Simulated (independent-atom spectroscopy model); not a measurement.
# Ion backscattering of Ho₂Pb₂O₇

Material: Ho₂Pb₂O₇, density 9.473 g/cm³ (from a DFT-relaxed cell). Simulated ion backscattering from a thin film (Rutherford cross sections with L'Ecuyer screening, mean atomic weights, no energy loss or resonances); ideal resolution, and atoms about as light as the ion give no peak.

Conditions: 0.3 MeV ¹H ions, scattering angle 160°.

| energy (keV) | assignment | relative intensity | kinematic factor | cross section (b/sr) |
| --- | --- | --- | --- | --- |
| 234.9 | O | 3.5 | 0.7830 | 0.970 |
| 293.0 | Ho | 67.7 | 0.9766 | 65.6 |
| 294.4 | Pb | 100.0 | 0.9813 | 96.9 |
